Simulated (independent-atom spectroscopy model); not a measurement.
Simulated characterisation of ThSb₂

Density 9.087 g/cm³ (from a cell in the Crystallography Open Database); formula mass 476 g/mol; mass fractions Th 48.8 %, Sb 51.2 %.

**Electron mean free paths.** Computed with TPP-2M (inelastic) and free-atom Dirac partial waves (elastic, transport); the effective attenuation length for overlayers is L = λ(1 − 0.738 ω) with albedo ω = λ/(λ + λ_tr). The TPP-2M gap parameter is set to 0, which shortens the paths if the solid is an insulator. Both formulas are extrapolated above 2 keV.

TPP-2M valence count per formula unit: 14; free-electron plasmon energy 14.9 eV.

```
energy (eV)  inelastic λ (nm)  elastic (nm)  transport (nm)  albedo  attenuation length (nm)
        100             0.572         0.416           0.829   0.409                    0.400
        113             0.594         0.428           0.921   0.392                    0.422
        195             0.754         0.477            1.45   0.342                    0.563
        300             0.964         0.516            1.85   0.343                    0.720
        500              1.35         0.614            2.52   0.348                     1.00
       1000              2.22         0.848            4.53   0.328                     1.68
       8000              11.7          2.64            60.9   0.161                     10.3
      10000              14.1          3.01            83.4   0.145                     12.6
```

**Photon attenuation.** Computed as the mass-weighted sum of elemental attenuation coefficients from the Elam tables.

| hν (keV) | μ/ρ (cm²/g) | half-value layer (mm) | photo (%) | coherent (%) | incoherent (%) |
| --- | --- | --- | --- | --- | --- |
| 10 | 157.1 | 0.00486 | 97.4 | 2.5 | 0.0 |
| 15 | 55.18 | 0.0138 | 95.0 | 4.9 | 0.1 |
| 20 | 57.32 | 0.0133 | 96.5 | 3.3 | 0.1 |
| 21.5 | 53.43 | 0.0143 | 96.6 | 3.3 | 0.1 |
| 50 | 10.87 | 0.0702 | 94.2 | 4.9 | 0.9 |
| 54.3 | 8.751 | 0.0872 | 93.5 | 5.3 | 1.2 |
| 59.54 | 6.874 | 0.111 | 92.6 | 5.9 | 1.5 |
| 67 | 5.043 | 0.151 | 91.4 | 6.6 | 2.1 |
| 80 | 3.177 | 0.240 | 88.9 | 7.8 | 3.3 |
| 150 | 1.532 | 0.498 | 88.1 | 5.5 | 6.4 |

**Photoelectron survey.** Peak areas are calculated for a homogeneous solid (computed cross sections, dipole angular factors, TPP-2M paths, tabulated binding energies of the elements, no chemical shifts). The TPP-2M gap parameter is set to 0, which shortens the paths if the solid is an insulator. Listed are full shells bound by more than 14 eV, with kinetic energy above 150 eV and area above 1 % of the strongest (a doublet is listed only if both partners pass the cuts on binding and kinetic energy, and then whole if its stronger partner passes 1 %); Auger lines and the 2s levels of N, O and F are left out, and shallow levels are bands in real solids.

Conditions: photon energy 1486.7 eV, 54.7° between source and analyser.

Peaks as binding energy (eV) (assignment, relative intensity): 16.6 (Th 6p3/2, 1.6), 24.5 (Th 6p1/2, 0.56), 32.1 (Sb 4d5/2, 15.7), 33.3 (Sb 4d3/2, 10.9), 85.4 (Th 5d5/2, 13.0), 92.5 (Th 5d3/2, 8.9), 95.6 (Sb 4p, 23.6), 153.2 (Sb 4s, 6.8), 182.0 (Th 5p3/2, 8.1), 229.0 (Th 5p1/2, 2.5), 290.0 (Th 5s, 2.6), 333.1 (Th 4f7/2, 82.8), 342.4 (Th 4f5/2, 64.5), 528.2 (Sb 3d5/2, 100.0), 537.5 (Sb 3d3/2, 68.7), 675.2 (Th 4d5/2, 44.9), 712.1 (Th 4d3/2, 28.8), 766.4 (Sb 3p3/2, 50.0), 812.7 (Sb 3p1/2, 23.1), 940.0 (Sb 3s, 14.3), 966.4 (Th 4p3/2, 15.3), 1168.0 (Th 4p1/2, 2.6), 1330.0 (Th 4s, 2.0).

**X-ray fluorescence.** Simulated primary fluorescence of a thick homogeneous sample (Sherman equation, xraylib cascade cross sections); no secondary enhancement or detector response. Only a fixed set of main lines is modelled (Kα, Kβ; from Sc Lℓ, Lη, Lα, Lβ1-4,6,15, Lγ1-3; from Gd Mα and Mβ, which are rough), and Siegbahn partners within 80 eV are merged at their weighted mean. Lines under 1 keV or 0.3 % are left out.

Conditions: 8.048 keV photons, incidence 45°, take-off 45° from the surface.

| energy (keV) | assignment | relative intensity | depth (μm) |
| --- | --- | --- | --- |
| 2.996 | Th Mα1,2 | 86.8 | 0.81 |
| 3.147 | Th Mβ | 62.8 | 0.88 |
| 3.188 | Sb Lℓ | 5.5 | 0.90 |
| 3.437 | Sb Lη | 1.7 | 0.69 |
| 3.604 | Sb Lα1,2 | 100.0 | 0.61 |
| 3.844 | Sb Lβ1 | 59.5 | 0.69 |
| 3.915 | Sb Lβ3,4 | 23.8 | 0.71 |
| 3.980 | Sb Lβ6 | 0.93 | 0.74 |
| 4.101 | Sb Lβ2,15 | 14.7 | 0.71 |
| 4.349 | Sb Lγ1 | 6.9 | 0.62 |
| 4.600 | Sb Lγ2,3 | 4.2 | 0.62 |

The depth is the 1/e sampling depth of each line in this geometry.
